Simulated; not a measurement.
A starting guess for Li:

```xyz
1
Lattice="-1.7450 1.7450 1.7450 1.7450 -1.7450 1.7450 1.7450 1.7450 -1.7450" Properties=species:S:1:pos:R:3 pbc="T T T"
Li     0.0000     0.0000     0.0000
```

**Question.** What pressure does plane-wave PAW PBE find here?

**Answer.** -0.6 GPa.

**Question.** Cell and atoms are relaxed under the start's symmetry. What changes?

**Answer.** The volume shrinks by 5.0 % and the energy changes by -2 meV/atom; space group Im-3m. Structure at the end of this first relaxation, on a 13×13×13 k-mesh:
```xyz
1
Lattice="-1.7152 1.7152 1.7152 1.7152 -1.7152 1.7152 1.7152 1.7152 -1.7152" Properties=species:S:1:pos:R:3 pbc="T T T"
Li     0.0000     0.0000     0.0000
```

Symmetry was held in the PBE relaxation.

Potentials: the later of the program's two PAW sets.
